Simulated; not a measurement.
Ga in space group Cmcm (No. 63; Ga on 8g) at seven volumes, PBEsol in a plane-wave PAW code, shape and atoms relaxed at each. One row is withheld.

```tsv
V (Å³/atom)	P (GPa)
18.082	6.05
18.678	3.70
19.274	1.69
19.870	0.01
20.466	?
21.062	-2.58
21.658	-3.55
```

Question: Fit the shown pressures and predict the withheld one.

Answer: P = (3/2)B₀(x^(7/2) − x^(5/2))[1 + (3/4)(B′ − 4)(x − 1)] with x = (V₀/V)^(2/3). Least squares on the six rows gives V₀ = 19.877 Å³/atom, B₀ = 51.0 GPa, B′ = 4.81. At V = 20.466, x = 0.9807 and P = -1.39 GPa. The run itself gave -1.41 GPa.

The first step of the workflow began from a Materials Project structure, measured or hypothetical; the Crystallography Open Database files this formula in space group No. 63, but the cells were not matched. It is not the phase usual at ambient conditions (space group No. 64). The PBEsol relaxation kept the symmetry of its start; of distortions, only those at the zone centre were tested.

Potentials: the earlier of the program's two PAW sets. The files were generated under PBE; for other functionals the program regenerates the frozen cores, and for LDA and PBEsol the local potential too.
